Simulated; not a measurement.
Ba2Zn3As2O2 in space group I4/mmm (No. 139; Pearson symbol tI18) at seven volumes, DFT-r²SCAN with PAW potentials, shape and atoms relaxed at each. One row is withheld.

| V (Å³/atom) | P (GPa) | gap on the k-mesh (eV) |
|---|---|---|
| 17.491 | ? | ? |
| 18.068 | 4.72 | 0.55 |
| 18.645 | 2.17 | 0.61 |
| 19.221 | 0.01 | 0.66 |
| 19.798 | -1.83 | 0.50 |
| 20.375 | -3.39 | 0.31 |
| 20.951 | -4.71 | 0.13 |

Fit the shown pressures and predict the withheld one.

P = (3/2)B₀(x^(7/2) − x^(5/2))[1 + (3/4)(B′ − 4)(x − 1)] with x = (V₀/V)^(2/3). Least squares on the six rows gives V₀ = 19.223 Å³/atom, B₀ = 66.3 GPa, B′ = 4.46. At V = 17.491, x = 1.0650 and P = 7.73 GPa. The run itself gave 7.71 GPa.

Do the same for the gap.

A parabola in y = ln(V/V₀) gives E_g = 0.61 + (-1.9)y + (-46)y² eV; at y = -0.0944 that is 0.38 eV. The run gave 0.47 eV, so one smooth curve does not hold; the edges may move to other bands or points.

The first step of the workflow began from a Materials Project structure, measured or hypothetical; the Crystallography Open Database copy checked does not list it. Whether it is the stable phase at ambient conditions was not checked. Symmetry was held in the r²SCAN relaxation; whether a distortion lowers the energy is not shown. Scalar-relativistic: spin–orbit coupling is off unless named, which matters more the heavier the elements.

Potentials: the later of the program's two PAW sets.
